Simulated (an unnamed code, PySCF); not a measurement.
A molecule has these computed properties:

| Property | Value |
|---|---|
| dipole moment (PBE/def2-TZVPD, PySCF; gas phase, geometry B3LYP-D3(BJ)/def2-TZVP) | 1.11 D |
| orbital gap (PBE/def2-TZVPD, PySCF; gas phase, geometry B3LYP-D3(BJ)/def2-TZVP) | 4.81 eV |
| atomisation energy (CCSD(T)/CBS(def2-TZVPP,def2-QZVPP) + [CCSDT(Q) - CCSD(T)]/def2-TZVPP + [CCSDTQ - CCSDT(Q)]/def2-SVP, the unnamed code; electronic, to ground-state atoms. No spin-orbit coupling) | 310.6 kcal/mol |
| orbital gap (PBE0/def2-TZVPD, PySCF; gas phase, geometry B3LYP-D3(BJ)/def2-TZVP) | 6.73 eV |
| dipole moment (PBE0/def2-TZVPD, PySCF; gas phase, geometry B3LYP-D3(BJ)/def2-TZVP) | 1.23 D |
| mean static polarisability (PBE0/def2-TZVPD, PySCF; gas phase, geometry B3LYP-D3(BJ)/def2-TZVP) | 64.7 bohr³ |
| highest occupied level (PBE/def2-TZVPD, PySCF; gas phase, geometry B3LYP-D3(BJ)/def2-TZVP) | -6.60 eV |
| mean static polarisability (PBE/def2-TZVPD, PySCF; gas phase, geometry B3LYP-D3(BJ)/def2-TZVP) | 66.9 bohr³ |
| highest occupied level (PBE0/def2-TZVPD, PySCF; gas phase, geometry B3LYP-D3(BJ)/def2-TZVP) | -7.73 eV |

### Question
To which candidate do these values belong?
A. I2 (SMILES II)
B. H3ISi (SMILES [SiH3]I)
C. I2Zn (SMILES [I][Zn][I])
D. CF2I+ (cation, charge +1; SMILES F[C+](F)I)

### Answer
B, H3ISi (SMILES [SiH3]I). The others differ: I2 (SMILES II) has dipole moment 0.00 D (PBE/def2-TZVPD, PySCF) and atomisation energy 47.4 kcal/mol (CCSD(T)/CBS(def2-TZVPP,def2-QZVPP) + [CCSDT(Q) - CCSD(T)]/def2-TZVPP + [CCSDTQ - CCSDT(Q)]/def2-SVP, the unnamed code); I2Zn (SMILES [I][Zn][I]) has dipole moment 0.00 D (PBE/def2-TZVPD, PySCF; gas phase, geometry PBE-D3(BJ)/def2-SVP) and mean static polarisability 105 bohr³ (PBE/def2-TZVPD, PySCF; gas phase, geometry PBE-D3(BJ)/def2-SVP); CF2I+ (cation, charge +1; SMILES F[C+](F)I) has highest occupied level -13.49 eV (PBE/def2-TZVPD, PySCF; gas phase, geometry PBE0-D3(BJ)/def2-SVP) and mean static polarisability 41.8 bohr³ (PBE/def2-TZVPD, PySCF; gas phase, geometry PBE0-D3(BJ)/def2-SVP).
